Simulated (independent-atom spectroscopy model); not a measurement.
X-ray reflectivity of TaN / Zr / Si

Model calculation of the specular X-ray reflectivity by Parratt recursion with Névot-Croce roughness and Henke factors; no beam divergence or background; θ is the grazing angle of incidence, not 2θ. Photon energy 17479.3 eV; layers from the top.

```
layer  density (g/cm³)  thickness (nm)  roughness of its top (nm)
  TaN            13.07            2.96                       0.12
   Zr             5.84            41.9                       0.98
   Si             2.33       substrate                       0.84
```

(θ (°), log₁₀ R): (0.060, -0.02), (0.070, -0.03), (0.080, -0.03), (0.090, -0.04), (0.100, -0.04), (0.110, -0.05), (0.120, -0.06), (0.130, -0.07), (0.140, -0.09), (0.150, -0.30), (0.160, -0.29), (0.170, -0.64), (0.180, -0.47), (0.190, -0.62), (0.200, -0.83), (0.210, -0.69), (0.220, -0.78), (0.230, -1.01), (0.240, -0.96), (0.250, -0.92), (0.260, -1.08), (0.270, -1.23), (0.280, -1.16), (0.290, -1.16), (0.300, -1.32), (0.310, -1.45), (0.320, -1.40), (0.330, -1.40), (0.340, -1.54), (0.350, -1.67), (0.360, -1.64), (0.370, -1.63), (0.380, -1.74), (0.390, -1.90), (0.400, -1.90), (0.410, -1.87), (0.420, -1.95), (0.430, -2.11), (0.440, -2.16), (0.450, -2.12)

The reflectivity stays below one half from 0.17° on. Away from its ends the grid shows 8 minima deeper than 0.02 in log₁₀ R, and log₁₀ R is -2.1 at 0.45°.
